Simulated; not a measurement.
# CdSnTe2: settings compared

The command:

```bash
dft run input.yaml --threads 1 --pin off --max-ram 2560MiB --backend cpu --events-out ev --progress --plain --runs-dir out
```

Input:

```yaml
crystal:
  lattice:
    - [-4.166091, 4.166091, 3.635953]
    - [4.166091, -4.166091, 3.635953]
    - [4.166091, 4.166091, -3.635953]
  atoms:
    - { symbol: Cd, position: [0.25, 0.25, 0.0] }
    - { symbol: Cd, position: [0.75, 0.75, 0.0] }
    - { symbol: Sn, position: [0.75, 0.25, 0.5] }
    - { symbol: Sn, position: [0.25, 0.75, 0.5] }
    - { symbol: Te, position: [0.68, 0.18, 0.86] }
    - { symbol: Te, position: [0.18, 0.32, 0.5] }
    - { symbol: Te, position: [0.32, 0.82, 0.14] }
    - { symbol: Te, position: [0.82, 0.68, 0.5] }
  symmetry: { tolerance: 0.0003 }
kpoints:
  mp_grid: { grid: [4, 4, 4], shift: [0, 0, 0] }
magnetization:
  spin_polarized: false
scf:
  occupations: { method: fermi_dirac }
hamiltonian:
  pseudopotentials: { kind: paw }
  xc: r2scan
basis:
  ecutwfc: 500
output:
  forces: true
  stress: true
  eigenvalues: true
```

Origin of the cell: a known structure type with other elements, at an estimated volume, so it need not be a known compound.

The smearing width isn't typed, so it takes its default of 0.1 eV.

Output of this run (shortened):

```
Pseudopotentials: kind: paw
Pseudopotential: Cd, paw, valence charge 20, recommended cutoff 500 eV (meta_gga), Cd.paw
Pseudopotential: Sn, paw, valence charge 14, recommended cutoff 500 eV (meta_gga), Sn.paw
Pseudopotential: Te, paw, valence charge 16, recommended cutoff 500 eV (meta_gga), Te.paw
Functional definition: r2SCAN
  exchange = r2scan_x(k0 = k0, k1 = k1, a1 = a1)
  correlation = r2scan_c
Crystal: 8 atoms, lattice volume = 252.427 Å³
Basis set: ecut = 500 eV, 6385 PW (Γ), exchange–correlation on 216×216×216 points (64 copies of the dense FFT grid, shifted against one another)
Bands: 80, of which v1, the nominal top of the filled ones, is band 66 counted from 1 (65 counted from 0)
Symmetry: 16 space group operations
[… 11 lines left out …]
Initial density: superposition of atomic densities (neutral atoms: chi_scale 0, normalization atom), corrected by the library's trained network
Functional: x = r2scan, c = r2scan; τ floored in thin density (d = 2e-4 eV/Å³)
SCF iter   1: F=—  HF=-56592.947946 eV  Δρ=4.37e-3  dr2=3.21e-2  dr2_τ=1.29e-2  defer=22
SCF iter   2: F=—  HF=-56592.989161 eV  Δρ=2.67e-3  dr2=1.34e-2  dr2_τ=4.64e-4  defer=32
SCF iter   3: F=—  HF=-56592.991059 eV  Δρ=4.74e-4  dr2=7.97e-4  dr2_τ=1.78e-5  defer=32
SCF iter   4: F=—  HF=-56592.991385 eV  Δρ=2.09e-4  dr2=1.87e-4  dr2_τ=1.98e-6  defer=32
SCF iter   5: F=—  HF=-56592.991449 eV  Δρ=6.44e-5  dr2=2.13e-5  dr2_τ=4.07e-7  defer=32
SCF iter   6: F=—  HF=-56592.991450 eV  Δρ=1.99e-5  dr2=1.86e-6  dr2_τ=4.24e-8  defer=32
SCF iter   7: F=—  HF=-56592.991450 eV  Δρ=6.79e-6  dr2=2.33e-7  dr2_τ=2.81e-9  defer=32
SCF iter   8: F=-56592.991450 eV  HF=-56592.991450 eV  Δρ=2.69e-6  dr2=2.76e-8  dr2_τ=4.64e-10
SCF 1 converged in 8 iterations: F = -56592.991450 eV  dr2 = 2.76e-8
SCF converged after 8 iterations
Free energy (F): -56592.991450 eV
Harris-Foulkes:  -56592.991450 eV  (|F-HF|=2.31e-9)
Internal energy: -56592.867562 eV  (E = F + TS)
E sigma→0 (E₀):  -56592.929506 eV
Entropy (-TS):   -0.123889 eV (-15.486 meV/atom)
Fermi energy:    9.322162 eV
--- Per-component energies (eV) ---
  E_band       = -2331.120114
  E_kinetic    = 2107.464634
  E_local      = -14147.197439  (includes V_loc(G=0)·N_el)
  E_nonlocal   = -1239.053044
  E_hartree    = 7718.630372
  E_xc         = -1545.503695
  E_vxc        = -1145.904597  (∫ρ·V_xc dr)
  E_paw        = -35277.974135  (= ΣΔE_a)
  E_vpaw       = -3419.161201  (= ΣTr[D̂ρ^β])
  E_aug_tail   = -0.000137  (compensation charges beyond the density's cutoff)
  E_vtau       = 75.457374  (kinetic-family band-sum trace: ∫τ·v_τ [+ j·A + Jᵃ·Aᵃ] dr)
  E_ewald      = -14210.714638
  E_core_change = 1.480520  (= ΣΔE_core)
  E_smearing   = -0.123889  (= −TS)
  Σ components = -56592.991450   (vs F -56592.991450, Δ=0.00e0)
--- Forces (eV/Å), atoms counted from 1 ---
  atom   1  Cd     0.000000    -0.000000     0.000000
[… 2 lines left out …]
  atom   4  Sn    -0.000000    -0.000000     0.000000
  atom   5  Te     0.572850     0.572850     0.000000
  atom   6  Te    -0.572850     0.572850     0.000000
  atom   7  Te    -0.572850    -0.572850     0.000000
  atom   8  Te     0.572850    -0.572850     0.000000
  max |Σ_I F_I| component: 2.22e-16 eV/Å
--- Stress (GPa, compression-positive) ---
        2.104585       0.000000       0.000000
        0.000000       2.104585      -0.000000
        0.000000      -0.000000       2.335212
  P = ⅓ Tr σ = 2.1815 GPa (21.815 kbar)
```

The same input was run again with these changes:

1. `basis.ecutrho_ratio` default → 4
2. `scf.occupations.method` fermi_dirac → cold; `scf.occupations.width` default → 0.15; `basis.ecutwfc` 500 → "51.4 Ry"
3. `hamiltonian.xc` r2scan → lda; `scf.occupations.method` fermi_dirac → tetrahedron_uncorrected
4. `scf.occupations` { method: fermi_dirac } → { method: gaussian, width: 2.0 }; `scf.max_iter` default → 100

```csv
run,end,SCF iterations,P (GPa),max force component (eV/Å),moment (μB),ΔE(σ→0) (meV/atom)
base,converged,8,2.18,0.573,–,0
1,converged,8,2.18,0.573,–,0.00
2,converged,8,2.11,0.552,–,0.20
3,converged,8,-0.79,0.511,–,–
4,converged,8,4.07,0.919,–,20.58
```

Energies are compared only where functional, datasets, charge and starting cell are the same.

Not properties of the system: run 4 (a smearing of electronvolts).

Caveats of the base run: no spin-orbit coupling, though heavy elements are present.

Run 4: wide smearing.

The base run ran for 22 s on 1 thread of Intel(R) Xeon(R) Platinum 8488C (Sapphire Rapids), on a shared host, peak memory 1.4 GiB, from the program's own first density.
